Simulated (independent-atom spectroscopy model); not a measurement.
**Na₂Se₂O₇: microprobe k-ratios**

Material: Na₂Se₂O₇, density 3.444 g/cm³ (from a DFT-relaxed cell). k-ratios are calculated against notional pure-element standards by Monte Carlo with 8000 tracks; absorption is included, secondary fluorescence is not, and H to Be give no line. Absorption of lines under 1 keV comes from tables that are poor there, so their k-ratios are uncertain by tens of per cent; lines near an edge of the matrix are ill-defined too.

Input settings:

```yaml
task: "epma"
elements: ["Na", "Se", "O"]
counts: [2, 2, 7]
density: 3.444   # g/cm^3
beam_energy: 10.0   # keV
take_off_angle: 40   # deg
```

Beam 10 keV at normal incidence, take-off angle 40°.

```
 line  mass share (%)  k-ratio  k / mass fraction  escaping fraction  mean depth (nm)
Na Kα            14.6    0.120               0.82               0.70              270
Se Lα            50.0    0.383               0.77               0.79              260
 O Kα            35.5    0.251               0.71               0.49              280
```

Run: 0.35 s of CPU time on 1 thread of Intel(R) Xeon(R) Processor @ 2.60GHz (shared host), peak memory 0.87 GiB. The time includes the standards where they had not yet been cached.
